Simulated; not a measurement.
In DFT-r²SCAN+D4 with PAW potentials, WS2 in the trigonal phase (R3m; W on 3a, S on 3a, S on 3a) relaxes to a = 3.173 Å, c = 18.815 Å. W has 6 nearest neighbours from 2.41 Å (trigonal prismatic); S on 3a has 3 nearest neighbours from 2.41 Å (trigonal pyramidal); S on 3a has 3 nearest neighbours from 2.41 Å (trigonal pyramidal). Its formation energy from the elements is -925 meV/atom, with no fitted shifts.

The Kohn–Sham gap is 1.21 eV (indirect). Gap from r²SCAN+D4 with spin–orbit coupling: 1.07 eV. The electron mass is 0.50, 0.62, 0.62 mₑ (principal values). The hole mass is 0.65, 0.65, 0.71 mₑ (principal values).

The bulk modulus is 35.1 GPa. Bader charges are W +1.46, S -0.73 e.

The first step of the workflow began from a Materials Project structure, measured or hypothetical; the Crystallography Open Database files this formula in space group No. 160, but the cells were not matched. It is not the phase usual at ambient conditions (space group No. 194). Symmetry was held in the r²SCAN+D4 relaxation; its stability against distortions is not shown here. No spin polarisation was allowed. The references are the lowest solids computed at this level, not always the standard phases. Spin–orbit coupling is left out wherever it is not named.

Potentials: the later of the program's two PAW sets.
